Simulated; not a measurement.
AlPd:
```yaml
crystal:
  lattice:
    - [3.04202, 0.00000, 0.00000]
    - [0.00000, 3.04202, 0.00000]
    - [0.00000, 0.00000, 3.04202]
  atoms:
    - { symbol: Pd, position: [0.00000, 0.00000, 0.00000] }
    - { symbol: Al, position: [0.50000, 0.50000, 0.50000] }
```

Relaxed with PBEsol. Special points in fractions of this cell's reciprocal vectors: Γ (0.000, 0.000, 0.000); X (0.000, 0.500, 0.000); M (0.500, 0.500, 0.000); R (0.500, 0.500, 0.500).

Question: List the band energies nearest the Fermi level at these points for PBEsol (plane waves, PAW).

Answer: In eV from the Fermi level; about four levels below and three above (degenerate sets whole), none deeper than 8.9 eV; points with the same levels are listed once.

| k | below | above |
|---|---|---|
| Γ | -5.25 -5.25 -2.84 -2.84 -2.84 | 4.53 4.53 4.53 |
| X | -3.95 -3.95 -2.69 -1.06 | 6.68 9.30 9.30 |
| M | -3.68 -3.68 -2.72 -2.72 -1.89 | 2.13 2.76 9.31 |
| R | -6.02 -6.02 -6.02 -1.83 -1.83 | 1.34 2.33 2.33 2.33 |

Space group Pm-3m (CsCl type). The start of the workflow was typed in or built on a structure type; the Crystallography Open Database copy checked does not list it. Whether it is the stable phase at ambient conditions was not checked. The cell was relaxed with PBEsol under the symmetry of its start; whether a distortion lowers the energy is not shown. The run is not spin-polarised. Spin–orbit coupling is left out wherever it is not named.

Potentials: the later of the program's two PAW sets.
